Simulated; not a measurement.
A generated cell, in the space group of a known form (sites not compared), of Si$_{2}$W: I4/mmm (No. 139), tI6; a = 3.2026 Å, b = 3.2026 Å, c = 7.8157 Å, α = 90.00°, β = 90.00°, γ = 90.00°; Si 4e (0.000, 0.000, 0.335); W 2a (0.000, 0.000, 0.000). The numbers are results of PBEsol (plane waves to 420 eV, PAW, scalar-relativistic), not measurements. Element references, the lowest calculated here: Si (Fd-3m), W (Im-3m).

Predict the formation energy of this I4/mmm form of Si2W from the elements from PBEsol.

-0.45 eV/atom.

A lower structure of this composition may exist. A known form of Si2W has the same space group; whether the sites agree was not checked.

Static energies, no anion corrections, no zero-point energy. Values are rounded to 0.01 eV/atom. Not shown to be the ambient phase of their composition (a lower form may be missing, and a cell relaxed within its start's symmetry can be a saddle point): Si2W (I4/mmm). Spin-orbit coupling is missing from these energies, which matters for elements this heavy. The compounds carry no spin polarisation.
